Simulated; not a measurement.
TeSe2 in space group C2 (No. 5; Te on 2b, Se on 4c), the unnamed program at the PBE level (PAW), all energies at zero smearing, with the estimated change up to a 700 eV cutoff added, with one set of potentials and settings (totals compare only within such a set). Cell of 3 atoms (1 Te, 2 Se): -17918.264 eV.

```tsv
element	reference phase	E (eV/atom)
Te	P3_221, 3 atoms in the cell	-6980.0553
Se	P3_121, 3 atoms in the cell	-5469.0896
```

Formation energy per atom, worked out: (-17918.264 − 1×(-6980.0553) − 2×(-5469.0896))/3 = -0.010 eV/atom (-1 kJ per mol of atoms), at 0 K, without zero-point energy or fitted corrections.

The workflow started from a Materials Project entry (that database holds measured and hypothetical structures alike); the Crystallography Open Database copy checked does not list it. Its standing as an ambient phase is unchecked. The PBE relaxation kept the symmetry of its start; whether a distortion lowers the energy is not shown. A crystal of weakly bound chains computed without a dispersion correction: the cell and the soft elastic constants depend strongly on that. The references are the lowest solids computed at this level, not always the standard phases. Spin–orbit coupling is left out wherever it is not named.

Potentials: the earlier of the program's two PAW sets.
